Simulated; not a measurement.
Computed properties of RbCl

RbCl:
```
CELL_PARAMETERS angstrom
      3.88706     0.00000     0.00000
      0.00000     3.88706     0.00000
      0.00000     0.00000     3.88706
ATOMIC_POSITIONS crystal
  Rb 0.00000 0.00000 0.00000
  Cl 0.50000 0.50000 0.50000
```

Space group Pm-3m (No. 221), CsCl type; conventional cell a = b = c = 3.887 Å, α = β = γ = 90.00°.

Method: DFT-PBEsol with PAW potentials. Structure relaxed to zero pressure with the same functional. Other levels are named where they apply.

**Cell and energy**

- Volume per atom = 29.37 Å³
- Density = 3.42 g/cm³
- Formation energy from the elements (no fitted shifts) = -1.90 eV/atom

**Electronic structure**

- Band gap = 4.94 eV (indirect)
- Valence-band maximum = at M
- Conduction-band minimum = at Γ
- Smallest direct gap on the standard path = 5.03 eV
- Electron effective mass = 0.36 mₑ (isotropic)
- Electron effective mass with spin–orbit coupling = 0.36 mₑ (isotropic)
- Hole effective mass = 0.59, 4.2, 4.2 mₑ (principal values)
- Hole effective mass with spin–orbit coupling = 0.59, 4.2, 4.2 mₑ (principal values)
- HSE06 gap on the PBEsol cell = 6.50 eV
- Gap with spin–orbit coupling = 4.94 eV

**Mechanics**

- Bulk modulus (Birch–Murnaghan fit) = 20.1 GPa
- Pressure derivative B′ = 5.1
- Elastic constants (relaxed ions, GPa) = C11 = 44.4, C12 = 7.9, C44 = 8.4
- Mechanical stability = stable (all eigenvalues of C positive)
- Hill bulk and shear moduli = 20.1 and 11.5 GPa
- Young's modulus = 29.1 GPa
- Poisson's ratio = 0.26
- Debye temperature from the elastic constants = 197 K

**Dielectric response**

* **Electronic dielectric constant ε∞ (DFPT)**: 2.75
* **Born charges (a third of the trace)**: Rb +1.24, Cl -1.24 e

**Charges**

* **Bader charges**: Rb +0.83, Cl -0.83 e

The workflow started from a Materials Project entry (that database holds measured and hypothetical structures alike); the Crystallography Open Database files this formula in space group No. 221, but the cells were not matched. It is not the phase usual at ambient conditions (space group No. 225). The PBEsol relaxation kept the symmetry of its start; whether a distortion lowers the energy is not shown. The references are the lowest solids computed at this level, not always the standard phases (solids in place of the gases). Spin–orbit coupling is left out wherever it is not named.

Potentials: the later of the program's two PAW sets.
